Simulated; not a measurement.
Forces come from PBEsol in a plane-wave code: a Nosé-Hoover thermostat at fixed volume, 1700 K, steps of 3 fs. Classical nuclei, no spin polarisation; a few dozen steps show the first response, not equilibrium. The structure comes from a prototype and may be hypothetical.

```yaml
crystal:
  lattice:
    - [5.2561935968, 0.0, 0.0]
    - [-2.6280967984, 4.551997182, 0.0]
    - [0.0, 0.0, 6.1398667857]
  atoms:
    - { symbol: Lu, position: [0.3333333333, 0.6666666667, -0.0625] }
    - { symbol: Lu, position: [0.6666666667, 0.3333333333, 0.4375] }
    - { symbol: Bi, position: [0.3333333333, 0.6666666667, 0.4375] }
    - { symbol: Bi, position: [0.6666666667, 0.3333333333, 0.9375] }
kpoints:
  mp_grid: { grid: [6, 6, 2] }
hamiltonian:
  xc: pbesol
scf:
  occupations: { method: fermi_dirac, width: 0.146 }
md:
  ensemble: nvt_nose_hoover
  temperature: 1700
  timestep: 3.0
  n_steps: 40
  initial_velocities: maxwell_boltzmann
  seed: 8614
```

Run as `dft run input.yaml --threads 4 --pin off --max-ram 3686MiB --backend cpu --events-out ev --progress --plain --runs-dir out`. It took 4.3 min on 4 threads of Arm Neoverse V1, with other jobs on the host; peak host memory 0.75 GiB.

```csv
step,t (fs),T (K),free energy F from step 0 (meV/atom),kinetic energy (meV/atom),largest force (eV/Å)
0,0,1700,0.0,164.8,0.00
1,3,1696,0.4,164.4,0.10
2,6,1683,1.7,163.2,0.19
3,9,1662,3.7,161.1,0.29
4,12,1633,6.5,158.4,0.39
5,15,1598,10.0,154.9,0.48
6,18,1556,14.1,150.8,0.57
7,21,1508,18.8,146.2,0.66
8,24,1456,24.0,141.1,0.74
9,27,1399,29.5,135.6,0.82
10,30,1340,35.5,129.9,0.90
11,33,1278,41.7,123.9,0.98
12,36,1215,48.0,117.8,1.05
13,39,1153,54.4,111.7,1.11
14,42,1090,60.8,105.7,1.17
15,45,1030,67.0,99.8,1.23
16,48,972,73.1,94.2,1.28
17,51,917,79.0,88.9,1.32
18,54,866,84.5,83.9,1.36
19,57,819,89.6,79.4,1.39
20,60,778,94.3,75.4,1.42
21,63,742,98.5,71.9,1.44
22,66,712,102.2,69.0,1.46
23,69,688,105.3,66.7,1.46
24,72,670,107.9,65.0,1.47
25,75,659,109.9,63.9,1.46
26,78,655,111.4,63.5,1.45
27,81,658,112.3,63.7,1.44
28,84,667,112.7,64.6,1.42
29,87,682,112.6,66.1,1.40
30,90,704,112.0,68.2,1.37
31,93,731,111.0,70.9,1.34
32,96,765,109.7,74.1,1.30
33,99,804,108.1,77.9,1.27
34,102,848,106.2,82.2,1.23
35,105,896,104.1,86.9,1.18
36,108,950,101.9,92.1,1.14
37,111,1007,99.6,97.6,1.09
38,114,1068,97.3,103.5,1.04
39,117,1132,95.1,109.7,0.99
40,120,1198,93.1,116.1,0.94
```

The temperature starts at 1700 K, is lowest at step 26 (655 K, 78 fs) and ends at 1198 K. The thermostat hasn't had time to restore it. The atoms start on their lattice sites with kinetic energy alone, so much of it first passes into potential energy. By the last step the atoms have moved 0.32 Å in the root mean square, the drift of the whole cell taken out, 0.35 Å at most.

Positions (Å) and forces (eV/Å) at step 40:
```
Lu   0.031   3.156  -0.714     0.335  -0.382   0.448
Lu   2.500   1.618   2.931     0.075  -0.740   0.218
Bi  -0.113   2.856   2.472     0.130   0.850   0.059
Bi   2.823   1.511   6.041    -0.540   0.271  -0.725
```
